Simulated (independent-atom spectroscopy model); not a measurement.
# X-ray reflectivity of GaN / SrTiO₃

Simulated: specular X-ray reflectivity by Parratt recursion with Névot-Croce roughness and Henke factors; no beam divergence or background; θ is the grazing angle of incidence, not 2θ. Photon energy 17479.3 eV; layers from the top.

```tsv
layer	density (g/cm³)	thickness (nm)	roughness of its top (nm)
GaN	5.6	4.47	0.24
SrTiO₃	5.12	substrate	0.89
```

```
θ (°)  log₁₀ R
  0.1    -0.04
 0.15    -0.48
  0.2    -1.34
 0.25    -1.83
  0.3    -2.23
 0.35    -2.58
  0.4    -2.89
 0.45    -3.14
  0.5    -3.34
 0.55    -3.50
  0.6    -3.65
 0.65    -3.80
  0.7    -3.94
 0.75    -4.09
  0.8    -4.23
 0.85    -4.36
  0.9    -4.49
 0.95    -4.60
    1    -4.71
 1.05    -4.82
  1.1    -4.93
 1.15    -5.03
  1.2    -5.14
 1.25    -5.24
  1.3    -5.34
 1.35    -5.44
  1.4    -5.53
 1.45    -5.63
  1.5    -5.72
 1.55    -5.81
  1.6    -5.91
 1.65    -6.00
  1.7    -6.09
 1.75    -6.18
  1.8    -6.28
 1.85    -6.37
  1.9    -6.46
 1.95    -6.55
    2    -6.64
 2.05    -6.73
  2.1    -6.82
 2.15    -6.92
  2.2    -7.01
 2.25    -7.10
  2.3    -7.19
 2.35    -7.29
  2.4    -7.38
 2.45    -7.47
  2.5    -7.57
 2.55    -7.66
```

The reflectivity stays below one half from 0.15° on. Away from its ends the grid shows no minima deeper than 0.02 in log₁₀ R, and log₁₀ R is -7.7 at 2.55°.
